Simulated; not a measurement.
The relaxed structure here is a generated cell of Te2Mo: the first start was made by placing the elements on the sites of a structure type, and the end was not matched to a known phase here, so it may be hypothetical. Known forms of Te2Mo include space group No. 194.

One stationary structure of Te₂Mo. Space group P4₂/mnm (No. 136). The numbers are results of PBE (plane waves to 420 eV, PAW, scalar-relativistic), not measurements.

Space group P4₂/mnm (No. 136); a = 6.6790 Å, b = 6.6790 Å, c = 3.6133 Å, α = 90.00°, β = 90.00°, γ = 90.00°

```csv
atom,site,symmetry,x,y,z
Mo,2a,m.mm,0.0000,0.0000,0.0000
Te,4g,m.2m,0.2146,0.2146,0.5000
```

Volume per atom: 26.86 Å³
Band gap: zero (metallic)
Density of states at the Fermi level: about 0.88 states/eV/atom (0.05 eV Fermi–Dirac broadening, 7×7×13 k-mesh)
Shortest distances: Mo–Te 2.70 Å
k-mesh: 7×7×13

Band energies at high-symmetry points (eV from the Fermi level; labels of this space group; no spin-orbit coupling), from −5 eV up to 3.2 eV:

| point | energies |
|---|---|
| Γ | -4.55 -3.81 -3.81 -2.76 -2.76 -1.82 -1.73 -1.33 -0.91 -0.51 -0.51 -0.05 -0.05 0.87 0.93 0.96 1.04 2.97 |
| X | -3.89 -3.89 -3.68 -3.68 -2.69 -2.69 -1.56 -1.56 -1.20 -1.20 -0.44 -0.44 0.48 0.48 0.90 0.90 3.05 3.05 3.14 3.14 |
| M | -3.31 -3.31 -3.17 -3.17 -2.79 -2.79 -1.80 -1.80 -1.77 -1.77 -0.51 -0.51 -0.03 -0.03 1.35 1.35 1.86 1.86 |
| Z | -4.98 -4.98 -4.48 -4.48 -4.22 -4.22 -3.62 -3.62 -2.87 -2.87 -2.32 -2.32 0.11 0.11 0.79 0.79 0.86 0.86 1.18 1.18 2.92 2.92 |
| R | -4.43 -4.43 -4.32 -4.32 -2.84 -2.84 -2.83 -2.83 -1.38 -1.38 -1.19 -1.19 0.64 0.64 1.07 1.07 1.31 1.31 |
| A | -3.60 -3.60 -3.59 -3.59 -2.07 -2.07 -1.30 -1.30 -0.01 -0.01 0.07 0.07 0.70 0.70 2.52 2.52 |

No spin polarisation in the result. A magnetic state may lie lower.

The run could not lose the symmetry of its start, so the end can be a saddle point.
